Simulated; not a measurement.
AlN (rock salt, space group No. 225), PBEsol (plane waves, PAW). The conduction-band minimum lies at X, with 3 equivalent valleys. Second derivatives d²E/dk² of the lowest band at one valley (eV·Å²), along Cartesian directions:

| direction | d²E/dk² |
|---|---|
| [100] | 13.09 |
| [010] | 22.78 |
| [001] | 22.78 |
| [110] | 17.94 |
| [101] | 17.94 |
| [011] | 22.72 |

Question: Find the principal effective masses, the density-of-states mass and the conductivity mass.

Answer: Off-diagonal terms follow from H_xy = H[110] − (H_xx + H_yy)/2, and m*/mₑ = 7.620 eV·Å² over each eigenvalue: 0.33, 0.34, 0.58. One valley's DOS mass (m₁m₂m₃)^(1/3) = 0.40, conductivity mass 3/(Σ 1/mᵢ) = 0.39 mₑ.

Question: What effective density of states Nc follows at 300 K for parabolic valleys?

Answer: Nc = 2.509e19 × 3 × (0.40)^(3/2) ≈ 1.9e19 cm⁻³.

Question: With the computed static dielectric constant 18.4 (mean of the diagonal), estimate a hydrogenic donor's binding energy and radius.

Answer: E = 13.606 eV × 0.39/18.4² ≈ 16 meV; a = 0.529 Å × ε/m* ≈ 25 Å. Semilocal masses tend to be too small where the gap is.

Question: With ε∞ = 5.17 and ω_LO = 874 cm⁻¹, what Fröhlich coupling constant follows?

Answer: α = (1/ε∞ − 1/ε0) √(m* × 13.606 eV/ħω_LO) = 0.97.

Space group Fm-3m (rock salt). This is a known high-pressure phase of the composition, computed here at zero pressure and temperature. The PBEsol relaxation kept the symmetry of its start; phonons on a q-mesh show no instability.

Potentials: the later of the program's two PAW sets.
